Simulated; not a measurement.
In the unnamed program at the PBE level (PAW), CaMg2Bi2 in the trigonal phase (P-3m1; Mg on 2d, Bi on 2d, Ca on 1a) relaxes to a = 4.791 Å, c = 7.727 Å. Its formation energy from the elements is -0.55 eV/atom, with no fitted shifts.

It is gapped at this level: 0.44 eV (direct). The valence maximum lies at Γ and the conduction minimum at Γ. The electron mass is 0.032, 0.037, 0.037 mₑ (principal values). The hole mass is 0.029, 1.2, 1.2 mₑ (principal values).

The bulk modulus is 34.8 GPa.

The workflow started from an entry of the Crystallography Open Database (COD). Whether it is the stable phase at ambient conditions was not checked. The PBE relaxation kept the symmetry of its start; its stability against distortions is not shown here. The references are the lowest solids computed at this level, not always the standard phases. Spin–orbit coupling is left out wherever it is not named.

Potentials: the later of the program's two PAW sets.
